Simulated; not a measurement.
Data:

TeMo:
```
CELL_PARAMETERS angstrom
      3.29510     0.00000     0.00000
      0.00000     3.29510     0.00000
      0.00000     0.00000     3.29510
ATOMIC_POSITIONS crystal
  Mo 0.00000 0.00000 0.00000
  Te 0.50000 0.50000 0.50000
```

This is the PBEsol-relaxed structure.

Question: All from DFT-PBEsol with PAW potentials, unless another level is named. Give the electronic character.

Answer: metallic (no gap).

Question: Predict the formation energy from the elements (no fitted shifts).

Answer: 247 meV/atom.

Question: What about the density of states at the Fermi level?

Answer: 0.77 states/eV per atom (mean over ±0.08 eV).

Question: What about the gap with spin–orbit coupling?

Answer: none (metallic).

Space group Pm-3m (CsCl type). The start of the workflow was typed in or built on a structure type; neither database checked (COD, Materials Project) lists it. Its standing as an ambient phase is unchecked. The cell was relaxed with PBEsol under the symmetry of its start; of distortions, only those at the zone centre were tested. No spin polarisation was allowed. Its formation energy is positive at this level, so the cell may be metastable or incomplete. The references are the lowest solids computed at this level, not always the standard phases. Scalar-relativistic: spin–orbit coupling is off unless named, which matters more the heavier the elements.

Potentials: the earlier of the program's two PAW sets. The files were generated under PBE; for other functionals the program regenerates the frozen cores, and for LDA and PBEsol the local potential too.
